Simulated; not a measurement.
Polymorphs of MnPd, each relaxed with plane-wave PAW PBEsol:

A: L1₀ or tetragonal B2 (P4/mmm)
a = b = 2.7488 Å, c = 3.6642 Å, α = β = γ = 90.00°

```csv
atom,site,symmetry,x,y,z
Mn,1a,4/mmm,0.0000,0.0000,0.0000
Pd,1d,4/mmm,0.5000,0.5000,0.5000
```

B: CsCl type (Pm-3m)
a = b = c = 3.0499 Å, α = β = γ = 90.00°

```json
[
 {"atom": "Pd", "site": "1b", "symmetry": "m-3m", "x": "0.5000", "y": "0.5000", "z": "0.5000"},
 {"atom": "Mn", "site": "1a", "symmetry": "m-3m", "x": "0.0000", "y": "0.0000", "z": "0.0000"}
]
```

Question: Put the candidates in order of energy per atom at 0 K, lowest first, for PBEsol.

Answer: A (+0 meV/atom), B (+129 meV/atom)

Spin orders computed, not proven ground states: A antiferromagnetic; B antiferromagnetic. Relaxed far from the usual cell of the phase: A. Standing as an ambient phase not checked: B. Unstable at this level: B. All cells were relaxed under the symmetry of their starts (and spin orders); stability against distortions was not tested throughout. Spin–orbit coupling is left out wherever it is not named.

Energies hold the estimated change up to a 700 eV cutoff; steps of a few meV lie near the error of the meshes.

Potentials: the later of the program's two PAW sets.
